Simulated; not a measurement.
A starting guess for HgTe:

```yaml
crystal:
  lattice:
    - [4.54117, 0.00000, 0.00000]
    - [-2.27059, 3.93277, 0.00000]
    - [0.00000, 0.00000, 6.32928]
  atoms:
    - { symbol: Hg, position: [0.00000, 0.00000, 0.00000] }
    - { symbol: Hg, position: [0.00000, 0.00000, 0.50000] }
    - { symbol: Te, position: [0.33333, 0.66667, 0.25000] }
    - { symbol: Te, position: [0.66667, 0.33333, 0.75000] }
```

### Question
What pressure does plane-wave PAW PBE find here?

### Answer
3.3 GPa.

### Question
Cell and atoms are relaxed under the start's symmetry. What changes?

### Answer
The volume grows by 3.9 % and the energy changes by -96 meV/atom; space group P6_3/mmc. Structure at the end of this first relaxation, on a coarse k-mesh:
```yaml
crystal:
  lattice:
    - [4.26121, 0.00000, 0.00000]
    - [-2.13060, 3.69031, 0.00000]
    - [0.00000, 0.00000, 7.47023]
  atoms:
    - { symbol: Hg, position: [0.00000, 0.00000, 0.00000] }
    - { symbol: Hg, position: [0.00000, 0.00000, 0.50000] }
    - { symbol: Te, position: [0.33333, 0.66667, 0.25000] }
    - { symbol: Te, position: [0.66667, 0.33333, 0.75000] }
```

A made-up cell: these elements were put on the sites of a structure type; neither database checked (COD, Materials Project) lists it. It is not the phase usual at ambient conditions (space group No. 216). Symmetry was held in the PBE relaxation; whether a distortion lowers the energy is not shown. Spin–orbit coupling is left out wherever it is not named.

Potentials: the later of the program's two PAW sets.
